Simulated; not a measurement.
LaZnSbO in space group P4/nmm (No. 129; La on 2c, Zn on 2b, Sb on 2c, O on 2a) at seven volumes, DFT-r²SCAN with PAW potentials, shape and atoms relaxed at each. One row is withheld.

| V (Å³/atom) | P (GPa) |
|---|---|
| 19.524 | 7.37 |
| 20.168 | 4.52 |
| 20.811 | 2.08 |
| 21.455 | 0.00 |
| 22.098 | ? |
| 22.742 | -3.28 |
| 23.386 | -4.57 |

### Question
Fit the shown pressures and predict the withheld one.

### Answer
Third-order Birch–Murnaghan: P = (3/2)B₀(x^(7/2) − x^(5/2))[1 + (3/4)(B′ − 4)(x − 1)] with x = (V₀/V)^(2/3). Least squares on the six rows gives V₀ = 21.456 Å³/atom, B₀ = 63.81 GPa, B′ = 4.28. At V = 22.098, x = 0.9805 and P = -1.77 GPa. The run itself gave -1.78 GPa.

The workflow started from a Materials Project entry (that database holds measured and hypothetical structures alike); the Crystallography Open Database copy checked does not list it. Its standing as an ambient phase is unchecked. Symmetry was held in the r²SCAN relaxation. A separate elastic run on the zero-pressure cell gave a slightly negative shear constant, C₄₄ = -3.9 GPa, so at this level the tetragonal cell may be unstable to that shear, and the fit describes the symmetry-held structure. Scalar-relativistic: spin–orbit coupling is off unless named, which matters more the heavier the elements.

Potentials: the later of the program's two PAW sets.
